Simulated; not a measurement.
**Is this LaRuSe3 stable against decomposition?**

Level of theory: DFT PBE, scalar-relativistic, plane waves, PAW. Settings: cutoff 420 eV, Γ-centred meshes spaced at most about 0.3 Å⁻¹, and about 0.25 Å⁻¹ or finer for metals (2π included), Gaussian smearing. Spin is collinear in cells that carry moments; the others ran without spin or lost their moments.

Energies over the elements count from the elements' standard structures at the same level, with no fitted energy shifts.

These are static total energies at zero pressure. The reference form of Se is held partly by dispersion forces, which this level lacks. Another magnetic order may lie lower.

The competitors are the elements and 9 reference phases of this chemical system (from databases or known types, among them La10Se19, La2Se3, La3Se4, La5Ru2, La7Ru3, LaRu2, LaSe, LaSe2), relaxed at the same level; other known phases may be missing.

The candidate was reached from: EuNbO3 type (Pm-3m).

Space group Pm-3m (No. 221). a = 4.924 Å, b = 4.924 Å, c = 4.924 Å, α = 90.00°, β = 90.00°, γ = 90.00°
| atom | site | symmetry | x | y | z |
| --- | --- | --- | --- | --- | --- |
| La | 1b | m-3m | 0.5000 | 0.5000 | 0.5000 |
| Ru | 1a | m-3m | 0.0000 | 0.0000 | 0.0000 |
| Se | 3d | 4/mm.m | 0.5000 | 0.0000 | 0.0000 |

Question: Into what would it decompose?

Answer: Its formation energy is -0.670 eV/atom. The lowest competing mixture at this composition is this:

```tsv
phase	space group	source	share of atoms	ΔE_f (eV/atom)
Ru	-	element	0.0500	0.000
La2Se3	I-42d (No. 122)	Materials Project	0.5000	-2.034
RuSe2	Pa-3 (No. 205)	COD	0.4500	-0.416
```

The mixture lies at -1.204 eV/atom, and the candidate lies 0.53 eV/atom above it. The candidate matches no cell in the subsets of the Crystallography Open Database and the Materials Project at hand. The margin is far too high for a likely synthesis. It has the cubic perovskite type. It carries parallel moments up to 1.1 μB.
